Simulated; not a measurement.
Q: CaBr2 in space group Pnnm (No. 58; Ca on 2a, Br on 4g) is relaxed with r²SCAN (plane waves, PAW). What lattice parameters of the conventional cell result?

A: a = 6.587 Å, b = 6.933 Å, c = 4.337 Å.

Q: Give the free coordinates with the occupied sites.

A: In one choice of origin and axes:

```tsv
atom	site	symmetry	x	y	z
Ca	2a	..2/m	0.0000	0.0000	0.0000
Br	4g	..m	0.2640	0.3375	0.0000
```

Q: Is it a metal or does it have a gap at this level?

A: A gap of 5.18 eV.

The workflow started from a Materials Project entry (that database holds measured and hypothetical structures alike); the Crystallography Open Database files this formula in space group No. 58, but the cells were not matched. Its standing as an ambient phase is unchecked. The r²SCAN relaxation kept the symmetry of its start; its stability against distortions is not shown here. Spin–orbit coupling is left out wherever it is not named.

Potentials: the later of the program's two PAW sets.
